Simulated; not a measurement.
## 119Sn Mössbauer parameters in SnO

Cell: a Materials Project structure (computed, not necessarily an observed phase).

```yaml
crystal:
  lattice:
    - [3.81370, 0.00000, 0.00000]
    - [0.00000, 3.81370, 0.00000]
    - [0.00000, 0.00000, 4.88691]
  atoms:
    - { symbol: Sn, position: [0.00000, 0.50000, 0.23537] }
    - { symbol: Sn, position: [0.50000, 0.00000, 0.76463] }
    - { symbol: O, position: [0.50000, 0.50000, 0.00000] }
    - { symbol: O, position: [0.00000, 0.00000, 0.00000] }
```

Atoms are numbered from 1 in the order listed; like atoms form one site, named after its first atom.

Level of theory: DFT, PBE, plane waves and PAW, scalar-relativistic, 420 eV cutoff, Γ-centred 9×9×7 k-points, Fermi–Dirac smearing 0.01 eV.

Isomer shifts (against SnO₂) follow from the electron density at the nucleus, δ = α(ρ − ρ₀), with α = 0.099 mm s⁻¹ a₀³ and ρ₀ = 183191.44 a₀⁻³ from a line fitted to 8 measured compounds at this level of theory (rms miss 0.12 mm/s). ΔE_Q = ½eQV_zz(1 + η²/3)^½ with Q = -0.132 b for the 23.9 keV state.

**Question.** What would the 119Sn spectrum's parameters be?

**Answer.** 

| site | atoms | first shell | ρ − ρ₀ (a₀⁻³) | δ (mm/s) | ΔE_Q (mm/s) | η |
| --- | --- | --- | --- | --- | --- | --- |
| Sn | 1, 2 | 4 O at 2.23 Å | 27.5 | 2.71 | 1.45 | 0.00 |

The shift of Sn is typical of Sn(II), and the large splitting points to a stereochemically active lone pair.

The largest force is 0.4 eV/Å, so the atoms aren't at the calculated equilibrium and relaxing them would move these values. Without spin–orbit coupling (the program notes it for Sn) the gradients can shift by some per cent, and by up to a factor of two, as the program warns. With a gap of 0.3 eV on this mesh, the gradients can still move by some per cent as the k-mesh gets denser.

The run took 16 s of wall time (16 s of CPU time) and 0.42 GiB at its peak, on 1 thread of Arm Neoverse N1 (aarch64; 36 cores open to the job, memory cap 3.0 GiB, no GPU), a shared host with a load of 0.8 a core.
